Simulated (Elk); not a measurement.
NaScSe₂: near-edge spectrum at the Sc L2,3 edge

```
Na Sc Se
1.0
     1.95955    1.13135    6.90267
    -1.95955    1.13135    6.90267
     0.00000   -2.26269    6.90267
Na Sc Se
1 1 2
Direct
  0.00000 0.00000 0.00000
  0.50000 0.50000 0.50000
  0.23958 0.23958 0.23958
  0.76042 0.76042 0.76042
```

Atoms are numbered in the order listed.

Conventional cell: a = 3.919 Å, b = 3.919 Å, c = 20.708 Å, α = 90.00°, β = 90.00°, γ = 120.00°. Na (atom 1) is surrounded by 6 Se at 2.98 Å. Sc (atom 2) is surrounded by 6 Se at 2.72 Å. Se (atom 3) has 3 Sc at 2.72 Å and 3 Na at 2.98 Å as nearest neighbours.

The cell is COD entry 7062019, as deposited and not checked against the literature; nothing was relaxed.

Method: Elk 11.2.3 with local patches, DFT, PBE, all-electron APW+lo, Dirac cores, scalar-relativistic bands with second-variational spin-orbit coupling.

The runs use a Γ-centred 7×7×7 k mesh, Fermi–Dirac smearing of 0.272 eV, R·Kmax = 8 on the mean sphere radius, lmax = 10, no spin polarisation; Elk's stock basis has no local orbital for empty d or f shells, so empty levels can lie too high; no run of a second program bears this one out, and levels, gaps and moments can depend on Elk's basis and start; second-variational spin–orbit splittings of p shells run somewhat low.

The Sc 2p shell is put among the bands by a local orbital, and Im ε is summed over dipole transitions between independent particles: no core hole and no many-body shifts, Lorentzian width 0.27 eV, then smoothed by a Gaussian of σ = 0.45 eV. The mean is that of the xx, yy and zz components. Energies count from the threshold (the core level to the lowest empty state), 383 eV on the Kohn–Sham scale; measured edges lie higher. Transitions from the deeper spin–orbit partner start 4.6 eV higher, and overlap the range shown. Heights depend on the basis. Peak positions grow less certain, by 1 to 2 eV, past some 12 eV over an onset, and fine ripples come from the finite k mesh.

(1) Where do the distinct peaks (prominence of 5 units or more within the range shown) of the orientation-averaged spectrum lie (height, with the largest as 100)?

(2) Tabulate the spectrum, scaled to 100 at the maximum of the mean.

## Answers

(1) 1.6 eV (100), 6.1 eV (62).

(2) 
```
E − threshold (eV)  mean  E ∥ x  E ∥ y  E ∥ z
              -1.5     4      4      4      4
              -0.9     7      7      7      7
              -0.4    15     15     15     16
               0.1    35     34     34     38
               0.7    66     66     66     67
               1.2    94     97     97     88
               1.7    99    101    101     95
               2.3    86     84     84     89
               2.8    64     61     61     68
               3.3    36     35     35     37
               3.8    22     22     22     21
               4.4    23     24     24     22
               4.9    34     35     35     34
               5.4    50     51     51     49
               6.0    61     63     63     58
               6.5    58     58     58     58
               7.0    50     48     48     53
               7.6    38     37     37     40
               8.1    26     26     26     26
               8.6    21     21     21     19
               9.2    18     19     19     17
               9.7    17     17     17     17
              10.2    17     17     17     17
              10.7    16     16     16     17
              11.3    16     15     15     16
              11.8    15     15     15     15
              12.3    16     16     16     15
              12.9    15     15     15     16
              13.4    14     14     14     14
              13.9    13     13     13     13
              14.5    12     13     13     12
              15.0    13     13     13     12
              15.5    13     13     13     12
              16.1    13     13     13     13
              16.6    13     13     13     13
              17.1    13     13     13     14
              17.6    12     12     12     13
```

Run time: the Elk run behind this (4 atoms in its input) took 14 min of wall time on one thread of Arm Neoverse V2. Command: `OMP_NUM_THREADS=1 elk`. The host was shared with other jobs.
